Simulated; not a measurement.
**V3Pt: which magnetic state is lowest?**

Level of theory: DFT r2SCAN, scalar-relativistic, plane waves, PAW.

```
V Pt
1.0
     3.91800    0.00000    0.00000
     0.00000    3.91800    0.00000
     0.00000    0.00000    3.91800
V Pt
3 1
Direct
  0.00000 0.50000 0.50000
  0.50000 0.00000 0.50000
  0.50000 0.50000 0.00000
  0.00000 0.00000 0.00000
```

The plane-wave cutoff is 500 eV, the Γ-centred k-mesh is 12×12×12 and the occupation rule is Gaussian smearing, 0.1 eV. The list of starting moments (μB, in atom order) is 3.5 3.5 3.5 0 and the check for lower electronic states after the SCF is off.

All runs keep this geometry, which isn't relaxed for the lowest state (largest force there 0.000 eV/Å, pressure -11.4 GPa) and needn't be a stable compound; relaxing each order would shift the differences by some 40 meV/atom, going by the pressures and a bulk modulus of about 150 GPa. r2SCAN tends to overstate moments in metals, so a weak moment here may be absent in the real material. Site moments are spin moments in atom-centred spheres that scale with the neighbour distance. The states are those that the runs reached from these starts; a lower one can exist. No antiferromagnetic start is among these.

Q: Starts tried: no spin; large parallel starting moments. Which state comes out lowest, and what are the moments?

A: The lowest state is ferromagnetic, reached from the start “large parallel starting moments”, with site moments (μB) V +1.03 (×3), Pt +0.14.

```json
{"start": "no spin", "ends": "non-magnetic", "energy above lowest (meV/atom)": "34.0", "site moments (μB)": "none over 0.05", "gap on mesh (eV)": "metal", "P (GPa)": "-16.1"}
{"start": "large parallel starting moments", "ends": "ferromagnetic", "energy above lowest (meV/atom)": "0.00", "site moments (μB)": "V +1.03 (×3), Pt +0.14", "gap on mesh (eV)": "metal", "P (GPa)": "-11.4"}
```

Cost: 2 runs of about 2.3 core-minutes in all, on Arm Neoverse V1 (shared hosts).